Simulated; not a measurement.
Computed energy over volume and axial ratio: MgO (wurtzite)

MgO (wurtzite)

```
CELL_PARAMETERS angstrom
      3.30273     0.00000     0.00000
     -1.65136     2.86025     0.00000
      0.00000     0.00000     5.02087
ATOMIC_POSITIONS crystal
  Mg 0.33333 0.66667 0.00375
  Mg 0.66667 0.33333 0.50375
  O  0.33333 0.66667 0.40085
  O  0.66667 0.33333 0.90085
```

Two coordinates are scanned: the volume, and the ratio of the stretch along z (the conventional c axis) to the stretch across it. Atoms keep their fractional coordinates.

Computed with PBEsol (plane waves to 420 eV, PAW, scalar-relativistic). k mesh 11×11×7 (Γ-centred), Fermi-Dirac smearing 0.05 eV. E stands for the smeared free energy. Stress and pressure are positive under compression. As the atoms are clamped, bonds stretch with the cell, which overstates energies and stresses. MgO was relaxed with its symmetry unable to fall. This structure of MgO comes from the Materials Project and wasn't matched to a measured cell, so whether it has been observed is unchecked; the measured ambient cells at hand have space group No. 225. ΔE is measured from the relaxed starting cell.

ΔE (meV/atom), with V/V₀ across and (c/a)/(c/a)₀ down:

| (c/a)/(c/a)₀ \ V/V₀ | 0.960 | 0.980 | 1.000 | 1.020 | 1.040 |
|---|---|---|---|---|---|
| 0.920 | 43.0 | 36.8 | 34.4 | 35.6 | 40.1 |
| 0.960 | 15.1 | 9.6 | 8.0 | 10.0 | 15.2 |
| 1.000 | 7.7 | 1.9 | 0.0 | 1.7 | 6.7 |
| 1.040 | 17.0 | 10.1 | 7.2 | 7.9 | 11.9 |
| 1.080 | 40.6 | 31.8 | 27.1 | 26.2 | 28.7 |

P (GPa), with V/V₀ across and (c/a)/(c/a)₀ down:

| (c/a)/(c/a)₀ \ V/V₀ | 0.960 | 0.980 | 1.000 | 1.020 | 1.040 |
|---|---|---|---|---|---|
| 0.920 | 5.7 | 2.9 | 0.3 | -2.0 | -4.1 |
| 0.960 | 5.2 | 2.4 | -0.2 | -2.4 | -4.5 |
| 1.000 | 5.4 | 2.5 | 0.0 | -2.3 | -4.4 |
| 1.040 | 6.1 | 3.3 | 0.7 | -1.6 | -3.7 |
| 1.080 | 7.4 | 4.5 | 1.8 | -0.6 | -2.7 |

Key numbers:

Modulus against c/a change at fixed volume, (3/4V)·∂²E/∂(ln c/a)² (fit, atoms clamped): 96 GPa, an upper bound as the atoms could relax
Lowest place on the grid: V/V₀ = 1.000, (c/a)/(c/a)₀ = 1.000 (0.0 meV/atom)
Highest place on the grid: V/V₀ = 0.960, (c/a)/(c/a)₀ = 0.920 (43.0 meV/atom)

(Under strain, the slope of the energy per volume gives the stress and its curvature an elastic modulus.)
